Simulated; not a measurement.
## Ba2Tl5V3O12: a first pass over candidate cells

The calculation used an electronic-structure code, DFT PBE, scalar-relativistic, plane waves, PAW. Each cell gets a short relaxation within its symmetry: 420 eV, a coarse mesh through Γ, smearing of 0.15 eV, at most 32 steps to 0.08 eV/Å and 0.8 GPa. Magnetic atoms start with parallel moments. Energies are free energies per atom, good to about 0.1 eV/atom between metallic cells, end volumes are rough, and groups of ends are read at 0.1 Å.

The candidates are elements ordered on the sites of database types, rigid anion groups placed on the sites of simpler cells and random cells on Wyckoff sites, with guessed sizes. Not shown: 8 further candidates, unfinished, in doubt or set aside.

```tsv
#	made from	sites	V start (Å³/atom)
1	rigid VO4 groups on ion sites (P1)	Ba 1a, 1a; V 1a, 1a, 1a; Tl 1a, 1a, 1a, 1a, 1a; O 1a, 1a, 1a, 1a, 1a, 1a, 1a, 1a, 1a, 1a, 1a, 1a	18.7
2	ordering on the CdS type (P3m1)	Ba 1b, 1c; V 1b, 1b, 1c; Tl 1b, 1b, 1c, 1c, 1c; O 1b, 1b, 1b, 1b, 1b, 1b, 1c, 1c, 1c, 1c, 1c, 1c	17.5
3	rigid VO4 groups on ion sites (P-4)	Ba 2g; V 2g, 1c; Tl 1d, 1b, 2g, 1a; O 4h, 4h, 4h	18.7
4	rigid VO4 groups on ion sites (P2)	Ba 1a, 1a; V 1a, 1d, 1c; Tl 1d, 1b, 1c, 1b, 1c; O 2e, 2e, 2e, 2e, 2e, 2e	18.7
5	ordering on the Ni5O6 type (C2)	Ba 2a, 2a; V 4c, 2b; Tl 4c, 2b, 4c; O 4c, 4c, 4c, 4c, 4c, 4c	17.5
6	rigid VO4 groups on ion sites (Cmm2)	Ba 2a, 2b; V 2a, 2a, 2b; Tl 4c, 4c, 2b; O 4d, 4e, 4d, 4e, 4d, 4e	18.7
7	ordering on the Nb5Ir7 type (Pm)	Ba 1a, 1a; V 1a, 1a, 1a; Tl 1a, 1a, 1a, 1a, 1a; O 1b, 1b, 1b, 1b, 1b, 1b, 1b, 1b, 1b, 1b, 1b, 1a	17.5
8	rigid VO4 groups on ion sites (P1)	Ba 1a, 1a; V 1a, 1a, 1a; Tl 1a, 1a, 1a, 1a, 1a; O 1a, 1a, 1a, 1a, 1a, 1a, 1a, 1a, 1a, 1a, 1a, 1a	18.7
```

Problem. What does the screen give?

Solution. The lowest end has space group C2 (No. 5) and 22.0 Å³/atom; only candidate 5 reaches it. The lowest start before relaxing, candidate 8, ends close behind. 2 other ends lie within 0.1 eV/atom of it, so the top isn't resolved yet.

| # | E start (eV/atom) | E end (eV/atom) | end group | V end (Å³/atom) | finished | same end as |
| --- | --- | --- | --- | --- | --- | --- |
| 5 | 1.06 | 0.00 | C2 | 22.0 | yes | - |
| 8 | 0.41 | 0.03 | P1 | 21.5 | yes | - |
| 1 | 1.37 | 0.05 | P1 | 21.4 | stopped early | - |
| 6 | 0.56 | 0.14 | Cmm2 | 22.6 | yes | - |
| 4 | 0.81 | 0.18 | P2 | 26.6 | stopped early | - |
| 3 | 0.81 | 0.25 | P-4 | 21.3 | yes | - |
| 7 | 2.24 | 0.64 | Pm | 20.0 | stopped early | - |
| 2 | 1.51 | 0.84 | P3m1 | 18.9 | yes | - |

Energies count from the lowest end; groups are read at 0.1 Å. Cells stopped early, at the step cap or the time limit, are upper bounds. Ends are matched loosely, so a merged end can be a slightly distorted copy, and ends listed apart can be strained forms of one structure.

These runs have no spin–orbit coupling, which can matter for Tl. No Hubbard U is applied to the 3d shell of V. The runs shown took about 290 CPU minutes on Intel(R) Xeon(R) Platinum 8488C (Sapphire Rapids), a shared host. Some candidate types were left out of the draw beforehand, so a known form may be missing.
